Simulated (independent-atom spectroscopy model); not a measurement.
## X-ray reflectivity of MoSe₂ / W / SnO₂ / SiC

Calculated: specular X-ray reflectivity by Parratt recursion with Névot-Croce roughness and Henke factors; no beam divergence or background; θ is the grazing angle of incidence, not 2θ. Photon energy 8047.8 eV; layers from the top.

```csv
layer,density (g/cm³),thickness (nm),roughness of its top (nm)
MoSe₂,5.89,3.85,0.7
W,16.65,6.43,0.29
SnO₂,6.15,4.43,0.45
SiC,3.21,substrate,0.5
```

| θ (°) | log₁₀ R |
| --- | --- |
| 0.1 | -0.01 |
| 0.15 | -0.02 |
| 0.2 | -0.03 |
| 0.25 | -0.04 |
| 0.3 | -0.06 |
| 0.35 | -0.08 |
| 0.4 | -0.13 |
| 0.45 | -0.23 |
| 0.5 | -0.41 |
| 0.55 | -0.70 |
| 0.6 | -1.07 |
| 0.65 | -1.43 |
| 0.7 | -1.73 |
| 0.75 | -1.97 |
| 0.8 | -2.27 |
| 0.85 | -2.78 |
| 0.9 | -4.06 |
| 0.95 | -3.05 |
| 1 | -2.51 |
| 1.05 | -2.30 |
| 1.1 | -2.24 |
| 1.15 | -2.30 |
| 1.2 | -2.47 |
| 1.25 | -2.72 |
| 1.3 | -3.09 |
| 1.35 | -3.55 |
| 1.4 | -3.97 |
| 1.45 | -4.02 |
| 1.5 | -3.91 |
| 1.55 | -3.84 |
| 1.6 | -3.79 |
| 1.65 | -3.74 |
| 1.7 | -3.70 |
| 1.75 | -3.68 |
| 1.8 | -3.67 |
| 1.85 | -3.71 |
| 1.9 | -3.80 |
| 1.95 | -3.96 |
| 2 | -4.22 |
| 2.05 | -4.63 |

The reflectivity stays below one half from 0.5° on. Away from its ends the grid shows 2 minima deeper than 0.02 in log₁₀ R, and log₁₀ R is -4.6 at 2.05°.
